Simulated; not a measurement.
A relaxed structure of VO$_{2}$. All values below come from PBEsol (plane waves to 420 eV, PAW, scalar-relativistic).

```cif
data_O4V2
_chemical_formula_sum 'V2 O4'
_space_group_name_H-M_alt 'P 1'
_space_group_IT_number 1
_cell_length_a 4.53736
_cell_length_b 4.53736
_cell_length_c 2.80309
_cell_angle_alpha 90.000
_cell_angle_beta 90.000
_cell_angle_gamma 90.000
loop_
_space_group_symop_operation_xyz
  'x, y, z'
loop_
_atom_site_label
_atom_site_type_symbol
_atom_site_fract_x
_atom_site_fract_y
_atom_site_fract_z
_atom_site_occupancy
V1 V 0.00000 0.00000 0.00000 1
V2 V 0.50000 0.50000 0.50000 1
O1 O 0.29898 0.29898 0.00000 1
O2 O 0.79898 0.20102 0.50000 1
O3 O 0.20102 0.79898 0.50000 1
O4 O 0.70102 0.70102 0.00000 1
```

Q: Find the space group and the Wyckoff positions (tolerance 0.01 Å).

A: Space group P4₂/mnm (No. 136); a = b = 4.537 Å, c = 2.803 Å, α = β = γ = 90.00°

| atom | site | symmetry | x | y | z |
|---|---|---|---|---|---|
| V | 2a | m.mm | 0.0000 | 0.0000 | 0.0000 |
| O | 4f | m.2m | 0.2990 | 0.2990 | 0.0000 |

This is the rutile type.

Q: Give the shortest distances between elements (the closest pairs, up to four, under 3.6 Å).

A: O–V 1.90 Å; O–O 2.58 Å; V–V 2.80 Å.

```json
{
 "volume_per_atom": "9.62 Å³",
 "band_gap": "zero (metallic)",
 "Density of states at the Fermi level": "about 0.49 states/eV/atom (0.05 eV Fermi–Dirac broadening, 10×10×17 k-mesh)",
 "magnetic_moment": "net 0.33 μB/atom, ferromagnetic"
}
```

Spin state reached: ferromagnetic (net 0.33 μB/atom), from parallel starting moments; other spin orders were not run from this start. No Hubbard U is applied.

The run could not lose the symmetry of its start, so the end can be a saddle point.

This is a high-temperature form of VO2; at low temperature it distorts.
